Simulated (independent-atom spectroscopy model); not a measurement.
**X-ray reflectivity of LiNbO₃ / Si**

Simulated: specular X-ray reflectivity by Parratt recursion with Névot-Croce roughness and Henke factors; no beam divergence or background; θ is the grazing angle of incidence, not 2θ. Photon energy 6930.3 eV; layers from the top.

```
 layer  density (g/cm³)  thickness (nm)  roughness of its top (nm)
LiNbO₃             4.27            3.66                       0.43
    Si             2.33       substrate                       0.47
```

(θ (°), log₁₀ R): (0.100, -0.01), (0.150, -0.02), (0.200, -0.04), (0.250, -0.09), (0.300, -0.71), (0.350, -1.02), (0.400, -1.24), (0.450, -1.42), (0.500, -1.58), (0.550, -1.73), (0.600, -1.87), (0.650, -2.01), (0.700, -2.14), (0.750, -2.27), (0.800, -2.41), (0.850, -2.54), (0.900, -2.68), (0.950, -2.83), (1.000, -2.98), (1.050, -3.13), (1.100, -3.29), (1.150, -3.46), (1.200, -3.64), (1.250, -3.81), (1.300, -3.99), (1.350, -4.16), (1.400, -4.30), (1.450, -4.39), (1.500, -4.44), (1.550, -4.46), (1.600, -4.45), (1.650, -4.44), (1.700, -4.42), (1.750, -4.42), (1.800, -4.42), (1.850, -4.44), (1.900, -4.46), (1.950, -4.49), (2.000, -4.54), (2.050, -4.59), (2.100, -4.64), (2.150, -4.71), (2.200, -4.79), (2.250, -4.87), (2.300, -4.96), (2.350, -5.06), (2.400, -5.17), (2.450, -5.29), (2.500, -5.41), (2.550, -5.54)

The reflectivity stays below one half from 0.3° on. Away from its ends the grid shows 1 minimum deeper than 0.02 in log₁₀ R, and log₁₀ R is -5.5 at 2.55°.
